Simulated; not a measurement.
BeO (wurtzite, P6_3mc) at seven volumes, DFT-HSE06 with PAW potentials, shape and atoms relaxed at each. One row is withheld.

```csv
V (Å³/atom),P (GPa),gap on the k-mesh (eV)
6.197,25.50,10.75
6.401,15.74,10.35
6.605,?,?
6.810,-0.05,9.64
7.014,-6.43,9.31
7.218,-11.97,9.00
7.422,-16.79,8.69
```

Fit the shown pressures and predict the withheld one.

P = (3/2)B₀(x^(7/2) − x^(5/2))[1 + (3/4)(B′ − 4)(x − 1)] with x = (V₀/V)^(2/3). Least squares on the six rows gives V₀ = 6.808 Å³/atom, B₀ = 228 GPa, B′ = 3.68. At V = 6.605, x = 1.0204 and P = 7.30 GPa. The run itself gave 7.28 GPa.

Do the same for the gap.

A parabola in y = ln(V/V₀) gives E_g = 9.64 + (-11.3)y + (4)y² eV; at y = -0.0303 that is 9.99 eV. The run gave 9.98 eV.

The cell was relaxed with HSE06 under the symmetry of its start.

Potentials: the later of the program's two PAW sets.
